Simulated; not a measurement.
An input:

Input:
```yaml
crystal:
  lattice:
    - [-2.16592, 2.16592, 1.24346]
    - [2.16592, -2.16592, 1.24346]
    - [2.16592, 2.16592, -1.24346]
  atoms:
    - { symbol: C, position: [0.17916, 0.17916, 0.35832] }
    - { symbol: C, position: [0.82084, 0.17916, 0.0] }
    - { symbol: C, position: [0.17916, 0.82084, 0.0] }
    - { symbol: C, position: [0.82084, 0.82084, 0.64168] }
kpoints:
  mp_grid: { grid: [11, 11, 11] }
hamiltonian:
  xc: r2scan
  pseudopotentials: { kind: paw }
scf:
  occupations: { method: gaussian, width: 0.05 }
relax:
  f_tol: 0.02
  max_steps: 150
  cell: {}
output: { eigenvalues: true }
```

Q: How many symmetry operations and irreducible k-points will the run report?

A: 16 operations, 126 of 1331 k-points.

Q: With a cutoff of 500 eV, how many plane waves at Γ?

A: 581.

It took very roughly 40 core-seconds on shared server cores.

Space group I4/mmm. The start of the workflow was typed in or built on a structure type; the Crystallography Open Database copy checked does not list it. It is not the phase usual at ambient conditions (space group No. 194, 227). Symmetry was held in the r²SCAN relaxation; whether a distortion lowers the energy is not shown.

Potentials: the later of the program's two PAW sets.

The program is a plane-wave DFT code.
